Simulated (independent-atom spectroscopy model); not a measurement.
**Bi₂Te₂Pb₅S₆: X-ray fluorescence**

Material: Bi₂Te₂Pb₅S₆, density 7.417 g/cm³ (from a cell in the Crystallography Open Database). Simulated primary fluorescence of a thick homogeneous sample (Sherman equation, xraylib cascade cross sections); no secondary enhancement or detector response. Only a fixed set of main lines is modelled (Kα, Kβ; from Sc Lℓ, Lη, Lα, Lβ1-4,6,15, Lγ1-3; from Gd Mα and Mβ, which are rough), and Siegbahn partners within 80 eV are merged at their weighted mean. Lines under 1 keV or 0.3 % are left out.

Input settings:

```yaml
task: "xrf"
elements: ["Bi", "Te", "Pb", "S"]
counts: [2, 2, 5, 6]
density: 7.417   # g/cm^3
photon_energy: 40.0   # keV
incidence_angle: 30   # deg
take_off_angle: 60   # deg
```

Conditions: 40 keV photons, incidence 30°, take-off 60° from the surface.

```csv
energy (keV),assignment,relative intensity,depth (μm)
2.347,"Pb Mα1,2",0.83,1.3
2.422,"Bi Mα1,2",0.39,1.4
2.444,Pb Mβ,0.52,1.4
3.768,"Te Lα1,2",0.42,0.96
9.184,Pb Lℓ,1.4,6.5
9.419,Bi Lℓ,0.67,6.8
10.450,Pb Lα2,3.7,8.5
10.551,Pb Lα1,33.0,8.7
10.731,Bi Lα2,1.7,9.0
10.839,Bi Lα1,15.1,9.2
11.349,Pb Lη,0.66,10
11.712,Bi Lη,0.31,11
12.142,Pb Lβ6,0.64,12
12.307,Pb Lβ4,4.3,12
12.614,Pb Lβ1,29.7,12
12.620,"Pb Lβ2,15",10.1,12
12.691,Bi Lβ4,2.0,13
12.794,Pb Lβ3,5.1,13
12.976,"Bi Lβ2,15",4.6,13
13.024,Bi Lβ1,13.8,13
13.211,Bi Lβ3,1.4,8.6
14.765,Pb Lγ1,4.6,9.5
15.097,Pb Lγ2,0.93,10
15.216,Pb Lγ3,0.95,8.5
15.248,Bi Lγ1,1.8,8.5
15.582,Bi Lγ2,0.36,8.9
15.709,Bi Lγ3,0.43,9.0
27.202,Te Kα2,53.0,21
27.472,Te Kα1,100.0,21
30.978,"Te Kβ1,3",33.7,25
31.704,Te Kβ2,6.9,26
```

The depth is the 1/e sampling depth of each line in this geometry.

No peak is listed for S: its lines are not excited, lie outside the range or fall under the cut.
